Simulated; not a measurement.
SnPd₃:
```xyz
4
Lattice="4.0393 0.0000 0.0000 0.0000 4.0393 0.0000 0.0000 0.0000 4.0393" Properties=species:S:1:pos:R:3 pbc="T T T"
Pd     2.0197     2.0197     0.0000
Pd     0.0000     2.0197     2.0197
Pd     2.0197     0.0000     2.0197
Sn     0.0000     0.0000     0.0000
```

Relaxed with PBE. Special points in fractions of this cell's reciprocal vectors: Γ (0.000, 0.000, 0.000); X (0.000, 0.500, 0.000); M (0.500, 0.500, 0.000); R (0.500, 0.500, 0.500).

**Question.** List the band energies nearest the Fermi level at these points for DFT-PBE with PAW potentials.

**Answer.** In eV from the Fermi level; about four levels below and three above (degenerate sets whole), none deeper than 8.9 eV; points with the same levels are listed once.

| k | below | above |
|---|---|---|
| Γ | -0.08 -0.08 -0.08 -0.03 -0.03 -0.03 | 3.81 7.23 7.23 |
| X | -1.69 -1.60 -0.88 -0.03 | 3.90 3.98 3.98 |
| M | -1.61 -1.36 -1.13 -0.98 | 0.90 0.90 5.96 |
| R | -1.61 -1.61 -0.36 -0.36 -0.36 | 0.74 0.79 4.66 4.66 4.66 |

Space group Pm-3m (Cu3Au type). The workflow started from an entry of the Crystallography Open Database (COD), which files this formula under 2 space groups. Whether it is the stable phase at ambient conditions was not checked. Symmetry was held in the PBE relaxation; whether a distortion lowers the energy is not shown. No spin polarisation was allowed. Scalar-relativistic: spin–orbit coupling is off unless named, which matters more the heavier the elements.

Potentials: the later of the program's two PAW sets.
